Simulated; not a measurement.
ZnSnN$_{2}$ (space group Pna2_1)

```yaml
crystal:
  lattice:
    - [5.90561, 0.00000, 0.00000]
    - [0.00000, 6.80455, 0.00000]
    - [0.00000, 0.00000, 5.53722]
  atoms:
    - { symbol: Zn, position: [0.58297, 0.87498, 0.99893] }
    - { symbol: Zn, position: [0.41703, 0.12502, 0.49893] }
    - { symbol: Zn, position: [0.91703, 0.37498, 0.49893] }
    - { symbol: Zn, position: [0.08297, 0.62502, 0.99893] }
    - { symbol: Sn, position: [0.58738, 0.37502, 0.99933] }
    - { symbol: Sn, position: [0.41262, 0.62498, 0.49933] }
    - { symbol: Sn, position: [0.91262, 0.87502, 0.49933] }
    - { symbol: Sn, position: [0.08738, 0.12498, 0.99933] }
    - { symbol: N, position: [0.58249, 0.37401, 0.37828] }
    - { symbol: N, position: [0.41751, 0.62599, 0.87828] }
    - { symbol: N, position: [0.91751, 0.87401, 0.87828] }
    - { symbol: N, position: [0.08249, 0.12599, 0.37828] }
    - { symbol: N, position: [0.58027, 0.87608, 0.37345] }
    - { symbol: N, position: [0.41973, 0.12392, 0.87345] }
    - { symbol: N, position: [0.91973, 0.37608, 0.87345] }
    - { symbol: N, position: [0.08027, 0.62392, 0.37345] }
```

Equation-of-state scan: isotropic scaling of the cell above, V₀ being its volume. The atoms relax within the cell's symmetry.

Calculation: PBE (plane waves to 420 eV, PAW, scalar-relativistic). k mesh 5×4×5 (Γ-centred), Fermi-Dirac smearing 0.05 eV. The energy includes the smearing's −TS. Stress and pressure are positive under compression. With the shape held, the modulus is that of even scaling; a crystal free to change shape is softer. This structure of ZnSnN2 comes from the Materials Project and wasn't matched to a measured cell, so whether it has been observed is unchecked. ZnSnN2 was relaxed with its symmetry unable to fall. The zero of ΔE is the relaxed starting cell.

| V (Å³/atom) | ΔE (meV/atom) |
|---|---|
| 12.516 | 69.7 |
| 12.748 | 46.8 |
| 12.980 | 28.9 |
| 13.212 | withheld |
| 13.444 | 6.8 |
| 13.675 | 1.6 |
| 13.907 | 0.0 |
| 14.139 | 1.5 |
| 14.371 | 6.0 |
| 14.602 | 13.1 |
| 14.834 | 22.6 |
| 15.066 | 34.2 |
| 15.298 | 47.9 |

Question: Fit a third-order Birch-Murnaghan form (E₀, V₀, B₀, B₀′ free) to the given rows and predict ΔE at V = 13.212.

Answer: Least squares on the 12 given rows: ΔE = E₀ + (9V₀B₀/16)·y²·[2 + (B₀′ − 4)y], y = (V₀/V)^(2/3) − 1, with V₀ = 13.907 Å³/atom, B₀ = 131.9 GPa (160.2 GPa = 1 eV/Å³; the term in eV is multiplied by 1000), B₀′ = 4.62, E₀ = 0.00 meV/atom; root-mean-square residual 0.04 meV/atom. At 13.212 the fit gives 15.7 meV/atom; the calculation gives 15.7 meV/atom, the same to the digits shown. For the pressure the fit gives 7.6 GPa against the computed 7.6 GPa.

(Under strain, the slope of the energy per volume gives the stress and its curvature an elastic modulus.)
